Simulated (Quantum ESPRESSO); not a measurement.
**Electric field gradients in N2 (changed cell)**

```
CELL_PARAMETERS angstrom
      4.08406     0.00000     0.00000
      0.00000     4.08406     0.00000
      0.00000     0.00000     5.34591
ATOMIC_POSITIONS crystal
  N  0.91121 0.91121 0.00000
  N  0.08879 0.08879 0.00000
  N  0.58879 0.41121 0.50000
  N  0.41121 0.58879 0.50000
```
The cell was made here from a computed Materials Project entry: N1 and its equivalents moved by 0.04 Å along (0.71, 0.71, 0.00), space group kept. The parent is N2 in P4₂/mnm; whether this form has been observed was not checked. Stability against distortions was not tested.

Computed: field gradients by PBE PAW (JTH datasets; density from pw.x of a modified build of Quantum ESPRESSO, gradients reconstructed from it by a script), 25 Ha, k-mesh 6×6×4 through Γ.

```
site                  site symmetry  Vzz (a.u.)   η_Q  ∣C_Q∣ (MHz)
--------------------  -------------  ----------  ----  -----------
N (atoms 1, 2, 3, 4)            m2m      -1.335  0.00   6.40 (¹⁴N)
```

Quadrupole moments taken as inputs (sizes, barn, from the tables of PySCF and pymatgen): ¹⁴N 0.0204.

Convention: |Vzz| is the largest principal value, η_Q = (Vxx − Vyy)/Vzz, |C_Q| = |eQVzz/h|. Cores are frozen. Against all-electron runs on small test molecules, this scheme's |Vzz| missed by under 1 % on N.
